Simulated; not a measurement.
Na$_{2}$S:
```
CELL_PARAMETERS angstrom
      0.00000     3.19182     3.19182
      3.19182     0.00000     3.19182
      3.19182     3.19182     0.00000
ATOMIC_POSITIONS crystal
  Na 0.25000 0.25000 0.25000
  Na 0.75000 0.75000 0.75000
  S  0.00000 0.00000 0.00000
```

Relaxed with LDA. Special points in fractions of this cell's reciprocal vectors: Γ (0.000, 0.000, 0.000); X (0.500, 0.000, 0.500); U (0.625, 0.250, 0.625); K (0.375, 0.375, 0.750); L (0.500, 0.500, 0.500); W (0.500, 0.250, 0.750).

Q: List the band energies nearest the valence-band maximum at these points for plane-wave PAW LDA.

A: In eV from the valence-band maximum; about four levels below and three above (degenerate sets whole), none deeper than 8.9 eV; points with the same levels are listed once.

```tsv
k	below	above
Γ	0.00 0.00 0.00	2.49 7.76 7.76 7.76
X	-1.64 -0.50 -0.50	3.67 5.98 8.82
U	-1.37 -1.04 -0.38	4.42 6.50 8.12
L	-1.83 -0.14 -0.14	4.84 6.57 7.11 7.11
W	-1.14 -1.14 -0.65	4.71 7.36 7.36 7.36
```

Space group Fm-3m (anti-fluorite). The cell was relaxed with LDA under the symmetry of its start.

Potentials: the later of the program's two PAW sets.
